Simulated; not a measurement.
Input:

La2O3:
```
La2O3
1.0
    3.90604     0.00000     0.00000
   -1.95302     3.38273     0.00000
    0.00000     0.00000     6.04034
La O
2 3
Direct
  0.33333   0.66667   0.24537
  0.66667   0.33333   0.75463
  0.00000   0.00000   0.00000
  0.33333   0.66667   0.64601
  0.66667   0.33333   0.35399
```

This is the PBEsol-relaxed structure.

### Question
All from PBEsol (plane waves, PAW), unless another level is named. Give the electronic dielectric constant ε∞ (DFPT).

### Answer
4.91 (xx = yy), 4.84 (zz).

### Question
Next, the Born charges (a third of the trace)?

### Answer
La +4.10, O -2.76 to -2.68 e.

Space group P-3m1 (La2O3 or Ni2Al3 type). Symmetry was held in the PBEsol relaxation. Spin–orbit coupling is left out wherever it is not named.

Potentials: the later of the program's two PAW sets.
